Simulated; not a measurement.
Problem. Each is relaxed and computed with PBE in a plane-wave PAW code. Which is the only metal?
(A) NbN, I4_1md (Nb on 4a, N on 4a)
(B) CoGe, I4_1md (Co on 4a, Ge on 4a)
(C) GeS, P4/nmm (Ge on 2c, S on 2a)
(D) GeS2, R-3m (Ge on 3a, S on 6c)

Solution. B, CoGe, I4_1md (Co on 4a, Ge on 4a). CoGe: metal; NbN: gap 0.32 eV (indirect); GeS: gap 0.53 eV (indirect); GeS2: gap 0.67 eV (indirect). Constructed cells (a structure type filled with these elements, in neither database checked): CoGe, I4_1md (Co on 4a, Ge on 4a); NbN, I4_1md (Nb on 4a, N on 4a); GeS, P4/nmm (Ge on 2c, S on 2a); GeS2, R-3m (Ge on 3a, S on 6c). Not the usual ambient phase: NbN, I4_1md (Nb on 4a, N on 4a). Began spin-polarised and lost the moments: CoGe, I4_1md (Co on 4a, Ge on 4a). Weakly bound layers, chains or molecules computed without a dispersion correction, so cells and soft constants are ill determined: GeS, P4/nmm (Ge on 2c, S on 2a); GeS2, R-3m (Ge on 3a, S on 6c). All cells were relaxed under the symmetry of their starts (and spin orders); stability against distortions was not tested throughout. Rows with no word on spin ran without spin polarisation. Scalar-relativistic: spin–orbit coupling is off unless named, which matters more the heavier the elements.

Potentials: the later of the program's two PAW sets.
